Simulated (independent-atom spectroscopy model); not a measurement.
## Data sheet for LiCa₂Si₃ from an independent-atom model

Density 2.204 g/cm³ (from a DFT-relaxed cell); formula mass 171 g/mol; mass fractions Li 4.0 %, Ca 46.8 %, Si 49.2 %.

**Ion backscattering.** Simulated ion backscattering from a thin film (Rutherford cross sections with L'Ecuyer screening, mean atomic weights, no energy loss or resonances); ideal resolution, and atoms about as light as the ion give no peak.

Conditions: 2 MeV ⁴He ions, scattering angle 165°.

| energy (keV) | assignment | relative intensity | kinematic factor | cross section (b/sr) |
| --- | --- | --- | --- | --- |
| 150 | Li | 0.52 | 0.0750 | 0.00550 |
| 1138 | Si | 72.1 | 0.5688 | 0.252 |
| 1349 | Ca | 100.0 | 0.6743 | 0.525 |

**Neutron scattering length density.** Computed from tabulated neutron scattering lengths and cross sections; absorption goes as the wavelength, and magnetic scattering is left out.

Wavelength 10 Å.

```
Scattering length density                                : 1.55 × 10⁻⁶ Å⁻²
Critical q                                               : 0.00881 Å⁻¹
Absorption coefficient                                   : 3.10 cm⁻¹
Incoherent coefficient                                   : 0.00799 cm⁻¹
N × coherent cross section (no crystal structure)        : 0.0968 cm⁻¹
1/e length, absorption and incoherent                    : 3.22 mm
X-ray scattering length density at Cu Kα (rₑNΣf₁, Henke) : 18.9 × 10⁻⁶ Å⁻²
```
